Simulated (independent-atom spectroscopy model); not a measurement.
# Microprobe k-ratios of Yb₅Sb₃

Material: Yb₅Sb₃, density 8.369 g/cm³ (from a cell in the Crystallography Open Database). k-ratios are calculated against notional pure-element standards by Monte Carlo with 8000 tracks; absorption is included, secondary fluorescence is not, and H to Be give no line.

Beam 15 keV at normal incidence, take-off angle 40°.

| line | mass share (%) | k-ratio | k / mass fraction | escaping fraction | mean depth (nm) |
| --- | --- | --- | --- | --- | --- |
| Yb Lα | 70.3 | 0.683 | 0.97 | 0.96 | 140 |
| Sb Lα | 29.7 | 0.281 | 0.95 | 0.81 | 200 |

Run: 0.55 s of CPU time on 1 thread of Intel(R) Xeon(R) Processor @ 2.60GHz (shared host), peak memory 0.87 GiB. The time includes the standards where they had not yet been cached.
